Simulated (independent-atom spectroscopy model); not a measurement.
## X-ray reflectivity of ZnO / Au / Nb / Si

Calculated: specular X-ray reflectivity by Parratt recursion with Névot-Croce roughness and Henke factors; no beam divergence or background; θ is the grazing angle of incidence, not 2θ. Photon energy 17479.3 eV; layers from the top.

```tsv
layer	density (g/cm³)	thickness (nm)	roughness of its top (nm)
ZnO	5.29	1.96	0.52
Au	19.2	3.77	0.65
Nb	8.4	3.56	0.88
Si	2.33	substrate	0.41
```

(θ (°), log₁₀ R): (0.100, -0.04), (0.150, -0.09), (0.200, -0.21), (0.250, -0.49), (0.300, -1.00), (0.350, -1.54), (0.400, -1.92), (0.450, -2.33), (0.500, -2.86), (0.550, -3.44), (0.600, -4.01), (0.650, -4.22), (0.700, -3.88), (0.750, -3.80), (0.800, -4.07), (0.850, -4.79), (0.900, -4.94), (0.950, -4.49), (1.000, -4.51), (1.050, -4.92), (1.100, -6.16), (1.150, -5.88), (1.200, -5.43), (1.250, -5.57), (1.300, -6.15), (1.350, -6.95), (1.400, -6.49), (1.450, -6.46), (1.500, -6.81), (1.550, -7.21), (1.600, -7.14), (1.650, -7.17), (1.700, -7.48), (1.750, -7.89), (1.800, -7.88), (1.850, -7.87), (1.900, -8.10), (1.950, -8.49), (2.000, -8.68), (2.050, -8.68)

The reflectivity stays below one half from 0.25° on. Away from its ends the grid shows 5 minima deeper than 0.02 in log₁₀ R, and log₁₀ R is -8.7 at 2.05°.
